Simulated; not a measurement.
CdTe (rock salt)

```yaml
crystal:
  lattice:
    - [0.00000, 3.01114, 3.01114]
    - [3.01114, 0.00000, 3.01114]
    - [3.01114, 3.01114, 0.00000]
  atoms:
    - { symbol: Cd, position: [0.50000, 0.50000, 0.50000] }
    - { symbol: Te, position: [0.00000, 0.00000, 0.00000] }
```

The slice is a {100} plane (indices of the conventional cell) through the point (0.000, 0.000, 0.000) (fractional), spanned by u = [100] and v = [0 1 -1] in vectors of this cell: u (4.26 Å) and v (4.26 Å, at 90° to u). It covers one period; positions are fractions (u, v).

The numbers are results of PBE-D3(BJ) (plane waves to 420 eV, PAW, scalar-relativistic), not measurements. k mesh 13×13×13. These are valence fields of a PAW run, semicore shells included where kept as valence: close to a nucleus they are smooth pseudo fields. CdTe was relaxed with its symmetry unable to fall. Spin-orbit coupling is left out, though Te is heavy. The relaxation of CdTe began in Pnma and ended in this group. This is one of several known forms of CdTe; the measured ambient cells at hand have space group No. 216.

Problem. The ELF has a maximum in the middle third of the Cd–Te line. Where, and how high?

Solution. 0.64, 1.8 Å from Cd.

Problem. What is the valence density on the shortest Cd–Te line in this plane (3.01 Å), at its minimum between the atoms?

Solution. 0.23 e/Å³.

Problem. What is the ELF at the density minimum of the shortest Cd–Te line in this plane (3.01 Å)?

Solution. 0.3.

Problem. Predict the map of the valence electron density on the slice.

Solution. 
```
|9988776644332211000000000011223344667788|
|8877665533332211000000000011223333556677|
|6666554433222211110000001111222233445566|
|4444333333222211111111111111222233333344|
|3333332222222222222233222222222222223333|
|2222222222222233444455444433222222222222|
|1111111111223344556677665544332211111111|
|0000001111224455778888887755442211110000|
|0000000011224466889999998866442211000000|
|0000000011335577889999998877553311000000|
|0000000011224466889999998866442211000000|
|0000001111224455778888887755442211110000|
|1111111111223344556677665544332211111111|
|2222222222222233444455444433222222222222|
|3333332222222222222233222222222222223333|
|4444333333222211111111111111222233333344|
|6666554433222211110000001111222233445566|
|8877665533332211000000000011223333556677|
|9988776644332211000000000011223344667788|
|9999886644332211000000000011223344668899|
```
Scale: ten equal steps from -1.20 (start of '0') to 1.42 (end of '9'), in the order '0123456789'. Values: log₁₀ of the valence density in e/Å³. The map has 20 points along u (two characters each, u = 0 at the left) and 20 along v (v = 0 in the bottom row). The scale is logarithmic, as a density can span decades between atoms and voids.
